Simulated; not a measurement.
MgSnO3 (cubic perovskite, space group No. 221) at seven volumes, DFT-PBEsol with PAW potentials, scaled uniformly. One row is withheld.

```tsv
V (Å³/atom)	P (GPa)
11.524	?
11.904	11.85
12.284	5.44
12.664	0.01
13.044	-4.58
13.424	-8.46
13.804	-11.73
```

Question: Fit the shown pressures and predict the withheld one.

Answer: P = (3/2)B₀(x^(7/2) − x^(5/2))[1 + (3/4)(B′ − 4)(x − 1)] with x = (V₀/V)^(2/3). Least squares on the six rows gives V₀ = 12.665 Å³/atom, B₀ = 166 GPa, B′ = 4.59. At V = 11.524, x = 1.0650 and P = 19.48 GPa. The run itself gave 19.42 GPa.

Space group Pm-3m (cubic perovskite). The cell is a constructed one: a structure type filled with these elements; neither database checked (COD, Materials Project) lists it. Whether it is the stable phase at ambient conditions was not checked. The cell was relaxed with PBEsol under the symmetry of its start. At this level the phase is dynamically unstable (imaginary phonons). Spin–orbit coupling is left out wherever it is not named.

Potentials: the earlier of the program's two PAW sets. The files were generated under PBE; for other functionals the program regenerates the frozen cores, and for LDA and PBEsol the local potential too.
